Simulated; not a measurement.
Rb$_{3}$ScCl$_{6}$ in space group Fm-3m (No. 225; Rb on 8c, Rb on 4b, Sc on 4a, Cl on 24e) under volume change, r²SCAN in a plane-wave PAW code, atoms relaxed at each volume in a fixed cubic cell.

```tsv
V (Å³/atom)	E − E(relaxed) (meV/atom)	P (GPa)	gap on the k-mesh (eV)
30.887	[?]	[?]	[?]
31.905	8.2	1.39	4.67
32.923	1.9	0.62	4.63
33.941	0.0	0.00	4.59
34.960	1.7	-0.51	4.56
35.978	[?]	[?]	[?]
36.996	13.4	-1.27	4.50
```

**Question.** Some entries are withheld; supply them.

**Answer.** 
- 30.887, E − E(relaxed) (meV/atom): 19.8
- 30.887, P (GPa): 2.30
- 30.887, gap on the k-mesh (eV): 4.70
- 35.978, E − E(relaxed) (meV/atom): 6.3
- 35.978, P (GPa): -0.93
- 35.978, gap on the k-mesh (eV): 4.53

**Question.** What does a third-order Birch–Murnaghan fit give for V₀, B₀ and B′?

**Answer.** V₀ = 33.94 Å³/atom, B₀ = 18.8 GPa, B′ = 5.6.

**Question.** How does the gap respond to pressure near equilibrium?

**Answer.** dE_g/d ln V ≈ -1.1 eV, so dE_g/dP = −(dE_g/d ln V)/B₀ ≈ 59 meV/GPa (for the gap sampled on this mesh).

The workflow started from a Materials Project entry (that database holds measured and hypothetical structures alike); the Crystallography Open Database files this formula in space group No. 225, but the cells were not matched. Whether it is the stable phase at ambient conditions was not checked. The r²SCAN relaxation kept the symmetry of its start; its stability against distortions is not shown here. The run is not spin-polarised. Spin–orbit coupling is left out wherever it is not named.

Potentials: the later of the program's two PAW sets.
